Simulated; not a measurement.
Input:

Input:
```yaml
crystal:
  lattice:
    - [0.0, 1.785, 1.785]
    - [1.785, 0.0, 1.785]
    - [1.785, 1.785, 0.0]
  atoms:
    - { symbol: C, position: [0.5, 0.5, 0.5] }
    - { symbol: C, position: [0.75, 0.75, 0.75] }
kpoints:
  mp_grid: { grid: [11, 11, 11] }
hamiltonian:
  xc: r2scan
  pseudopotentials: { kind: paw }
scf:
  occupations: { method: gaussian, width: 0.05 }
relax:
  f_tol: 0.02
  max_steps: 150
  cell: {}
output: { eigenvalues: true }
```

Output (shortened):

```
Pseudopotential: C, paw, valence charge 4
Functional definition: r2SCAN
Crystal: 2 atoms, lattice volume = 11.375 Å³
Basis set: ecut = 500 eV, 283 PW (Γ), exchange–correlation on 80×80×80 points (64 copies of the dense FFT grid, shifted against one another)
Bands: 8, of which v1, the nominal top of the filled ones, is band 4 counted from 1 (3 counted from 0)
Symmetry: 48 space group operations
Space group: Fd-3m (ITA 227), of the structure as read, at distance tolerance 2.2e-5 Å
k-points: 56 of 1331
SCF iter   1: F=—  HF=-503.054942 eV  |F-HF|=—  |Δ(HF+E_count)|=         —  Δρ=8.85e-3  dr2=2.39e-3  dr2_τ=3.78e-1  ethr=1.77e-3  ⟨swp⟩=5.0  Hψ=3000  notcnv=0
preconditioner: auto → none
SCF iter   2: F=—  HF=-503.110394 eV  |F-HF|=—  |Δ(HF+E_count)|=   5.55e-2  Δρ=5.57e-3  dr2=9.75e-4  dr2_τ=5.72e-5  ethr=2.99e-5  ⟨swp⟩=2.0  Hψ=1344  notcnv=0
SCF iter   3: F=—  HF=-503.110419 eV  |F-HF|=—  |Δ(HF+E_count)|=   2.56e-5  Δρ=1.87e-3  dr2=1.19e-4  dr2_τ=1.62e-5  ethr=1.22e-5  ⟨swp⟩=2.0  Hψ=636  notcnv=0
SCF iter   4: F=—  HF=-503.110453 eV  |F-HF|=—  |Δ(HF+E_count)|=   3.32e-5  Δρ=3.92e-4  dr2=5.19e-6  dr2_τ=3.31e-7  ethr=1.49e-6  ⟨swp⟩=1.4  Hψ=511  notcnv=0
SCF iter   5: F=—  HF=-503.110454 eV  |F-HF|=—  |Δ(HF+E_count)|=   1.85e-6  Δρ=9.45e-5  dr2=3.05e-7  dr2_τ=3.29e-8  ethr=6.49e-8  ⟨swp⟩=1.5  Hψ=519  notcnv=0
SCF iter   6: F=-503.110455 eV  HF=-503.110455 eV  |F-HF|=9.62e-10  |Δ(HF+E_count)|=   1.80e-7  Δρ=5.96e-6  dr2=1.16e-9  dr2_τ=1.66e-10  ethr=1.25e-9  ⟨swp⟩=5.1  Hψ=2246  notcnv=0
SCF 1 converged in 6 iterations: F = -503.110455 eV  dr2 = 1.16e-9
relax step   1: F+E_penalty+E_count = -503.11045454 eV  Δ(F+E_penalty+E_count) = +0.000e0 eV  max|allowed force component| = 5.551e-17 eV/Å  Δτ_max = 0.0000 Å  P = -3.626 GPa  Ω = 11.375 Å³  (6 SCF iters, dr2 threshold 1.00e-7 eV, accepted)
Crystal: 2 atoms, lattice volume = 11.318 Å³
iter 1 solved again at ethr=1.86e-6 eV; its pass at ethr=3.10e-3 eV (dr2=1.49e-4 eV) is discarded
SCF iter   1: F=—  HF=-503.111278 eV  |F-HF|=—  |Δ(HF+E_count)|=         —  Δρ=1.21e-3  dr2=1.43e-4  dr2_τ=1.58e-4  ethr=1.86e-6  ⟨swp⟩=1.0  Hψ=3277  notcnv=0
preconditioner: auto → none
SCF iter   2: F=—  HF=-503.111381 eV  |F-HF|=—  |Δ(HF+E_count)|=   1.03e-4  Δρ=5.11e-4  dr2=2.62e-5  dr2_τ=8.95e-7  ethr=1.79e-6  ⟨swp⟩=2.0  Hψ=635  notcnv=0
SCF iter   3: F=-503.111377 eV  HF=-503.111377 eV  |F-HF|=1.10e-8  |Δ(HF+E_count)|=   3.52e-6  Δρ=3.74e-5  dr2=7.86e-8  dr2_τ=1.00e-8  ethr=2.50e-9  ⟨swp⟩=4.2  Hψ=2697  notcnv=0
SCF 2 converged in 3 iterations: F = -503.111377 eV  dr2 = 7.86e-8
relax step   2: F+E_penalty+E_count = -503.11137749 eV  Δ(F+E_penalty+E_count) = -9.229e-4 eV  max|allowed force component| = 3.701e-17 eV/Å  Δτ_max = 0.0000 Å  P = -1.412 GPa  Ω = 11.318 Å³  energy of the carried Pulay correction = +2.655e-5 eV  (3 SCF …
Crystal: 2 atoms, lattice volume = 11.282 Å³
iter 1 solved again at ethr=7.10e-7 eV; its pass at ethr=3.10e-3 eV (dr2=5.68e-5 eV) is discarded
SCF iter   1: F=—  HF=-503.111511 eV  |F-HF|=—  |Δ(HF+E_count)|=         —  Δρ=7.41e-4  dr2=5.45e-5  dr2_τ=6.37e-5  ethr=7.10e-7  ⟨swp⟩=1.0  Hψ=3279  notcnv=0
preconditioner: auto → none
SCF iter   2: F=—  HF=-503.111554 eV  |F-HF|=—  |Δ(HF+E_count)|=   4.28e-5  Δρ=3.18e-4  dr2=1.01e-5  dr2_τ=3.49e-7  ethr=6.81e-7  ⟨swp⟩=2.0  Hψ=638  notcnv=0
SCF iter   3: F=-503.111553 eV  HF=-503.111553 eV  |F-HF|=4.60e-9  |Δ(HF+E_count)|=   1.10e-6  Δρ=2.49e-5  dr2=3.45e-8  dr2_τ=4.24e-9  ethr=2.50e-9  ⟨swp⟩=3.9  Hψ=2458  notcnv=0
SCF 3 converged in 3 iterations: F = -503.111553 eV  dr2 = 3.45e-8
relax step   3: F+E_penalty+E_count = -503.11155309 eV  Δ(F+E_penalty+E_count) = -1.756e-4 eV  max|allowed force component| = 1.480e-16 eV/Å  Δτ_max = 0.0000 Å  P = +0.010 GPa  Ω = 11.282 Å³  energy of the carried Pulay correction = +4.341e-5 eV  (3 SCF …
Crystal: 2 atoms, lattice volume = 11.282 Å³
iter 1 solved again at ethr=2.25e-8 eV; its pass at ethr=3.10e-3 eV (dr2=1.80e-6 eV) is discarded
SCF iter   1: F=—  HF=-503.111505 eV  |F-HF|=—  |Δ(HF+E_count)|=         —  Δρ=3.12e-5  dr2=3.47e-8  dr2_τ=1.57e-8  ethr=2.25e-8  ⟨swp⟩=3.1  Hψ=4377  notcnv=0
preconditioner: auto → none
SCF iter   2: F=—  HF=-503.111506 eV  |F-HF|=—  |Δ(HF+E_count)|=   4.05e-7  Δρ=1.47e-5  dr2=6.27e-9  dr2_τ=9.29e-10  ethr=4.33e-10  ⟨swp⟩=1.5  Hψ=513  notcnv=0
SCF iter   3: F=—  HF=-503.111506 eV  |F-HF|=—  |Δ(HF+E_count)|=   6.88e-9  Δρ=1.36e-6  dr2=2.98e-11  dr2_τ=1.70e-11  ethr=7.84e-11  ⟨swp⟩=2.2  Hψ=676  notcnv=0
SCF iter   4: F=-503.111506 eV  HF=-503.111506 eV  |F-HF|=1.14e-13  |Δ(HF+E_count)|=  1.07e-10  Δρ=7.59e-8  dr2=5.54e-13  dr2_τ=3.23e-14  ethr=1.00e-12  ⟨swp⟩=5.2  Hψ=1604  notcnv=0
SCF 4 converged in 4 iterations: F = -503.111506 eV  dr2 = 5.54e-13
relax step   4: F+E_penalty+E_count = -503.11150559 eV  Δ(F+E_penalty+E_count) = +4.750e-5 eV  max|allowed force component| = 1.943e-16 eV/Å  Δτ_max = 0.0000 Å  P = +0.014 GPa  Ω = 11.282 Å³  stress off target by 1.37e-2 GPa  SCF on the basis re-selected at …
basis re-selected at this cell: Δ(F+E_penalty+E_count) = +4.750e-5 eV, ΔP = +0.003 GPa vs the last step
the relaxation is at rest under the 48 symmetry operations that the run kept from its start: a minimum is not shown …
SCF converged after 4 iterations
Stability not checked: this state was not tested for a lower state beside it, because too few of the mixer's solves of this state at the end of the SCF gave a …
Free energy (F): -503.111506 eV
Harris-Foulkes:  -503.111506 eV  (|F-HF|=1.14e-13)
Internal energy: -503.111506 eV  (E = F + TS)
E sigma→0 (E₀):  -503.111506 eV
Fermi energy:    15.567770 eV
--- Per-component energies (eV) ---
  E_band       = 30.780379
  E_kinetic    = 184.520686
  E_local      = -120.750867  (includes V_loc(G=0)·N_el)
  E_nonlocal   = 52.587250
  E_hartree    = 26.605458
  E_xc         = -95.961838
  E_vxc        = -132.609135  (∫ρ·V_xc dr)
  E_paw        = -201.468088  (= ΣΔE_a)
  E_vpaw       = -13.175608  (= ΣTr[D̂ρ^β])
  E_aug_tail   = 0.000008  (compensation charges beyond the density's cutoff)
  E_vtau       = 6.997136  (kinetic-family band-sum trace: ∫τ·v_τ [+ j·A + Jᵃ·Aᵃ] dr)
  E_ewald      = -348.594567
  E_core_change = -0.049547  (= ΣΔE_core)
  E_smearing   =  0.000000  (= −TS)
  E_closure    =  0.000000  (closes the sum)
  Σ components = -503.111506   (vs F -503.111506, Δ=0.00e0)
  [band-id]    e_kinetic+e_local+e_nonlocal+2·e_hartree+e_vxc+e_vpaw+e_augmentation_tail+e_vtau = 30.780386   (vs E_band 30.780379, Δ=6.98e-6)
--- Forces (eV/Å), atoms counted from 1 ---
  atom   1  C      0.00000000     0.00000000     0.00000000
  atom   2  C      0.00000000     0.00000000     0.00000000
  max |Σ_I F_I| component: 1.30e-16 eV/Å
--- Stress (GPa, compression-positive) ---
        0.013734       0.000000       0.000000
        0.000000       0.013734       0.000000
        0.000000       0.000000       0.013734
  P = ⅓ Tr σ = 0.0137 GPa (0.137 kbar)
--- Band table (eV; the first three rows and the last of 56) ---
  k-point 0: bands = ["-9.3610", "13.3872", "13.3872", "13.3872", "19.2828", "19.2828", "19.2828", "27.2909"]
  k-point 1: bands = ["-9.1213", "11.8584", "12.9841", "12.9841", "19.8126", "19.8126", "20.1581", "27.5324"]
  k-point 2: bands = ["-8.4058", "8.8358", "12.1492", "12.1492", "20.9032", "20.9032", "21.3533", "28.2176"]
  k-point 55: bands = ["-0.1705", "1.0955", "4.0337", "5.6701", "23.0777", "25.4054", "26.7120", "27.1277"]
--- Relaxed structure (3 steps of the walk, 3 accepted, 1 SCFs on fresh bases) ---
  F+E_penalty+E_count = -503.11150559 eV   max|allowed force component| = 1.943e-16 eV/Å   (the final SCF, on the basis selected at the relaxed cell)
  cell:  # Å, volume = 11.2820 Å³
    - [0.0, 1.7801306016818381, 1.7801306016818381]
    - [1.7801306016818381, 0.0, 1.7801306016818381]
    - [1.7801306016818381, 1.7801306016818381, 0.0]
  atoms:
    - { symbol: C, position: [0.49999999999999994, 0.49999999999999994, 0.49999999999999994] }
    - { symbol: C, position: [0.7499999999999999, 0.7499999999999999, 0.7499999999999999] }
```

Cost: roughly 4 core-seconds on shared cores.

The cell was relaxed with r²SCAN under the symmetry of its start.

Potentials: the later of the program's two PAW sets.

The program is a plane-wave DFT code.
